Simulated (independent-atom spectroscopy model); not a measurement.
## LiH₂BrO: microprobe k-ratios

Material: LiH₂BrO, density 2.597 g/cm³ (from a DFT-relaxed cell). k-ratios are calculated against notional pure-element standards by Monte Carlo with 8000 tracks; absorption is included, secondary fluorescence is not, and H to Be give no line. Absorption of lines under 1 keV comes from tables that are poor there, so their k-ratios are uncertain by tens of per cent; lines near an edge of the matrix are ill-defined too.

Beam 15 keV at normal incidence, take-off angle 40°.

```tsv
line	mass share (%)	k-ratio	k / mass fraction	escaping fraction	mean depth (nm)
Br Lα	76.2	0.687	0.90	0.77	660
O Kα	15.3	0.0549	0.36	0.20	700
```

Run: 0.57 s of CPU time on 1 thread of Intel(R) Xeon(R) Processor @ 2.60GHz (shared host), peak memory 0.87 GiB. The time includes the standards where they had not yet been cached.
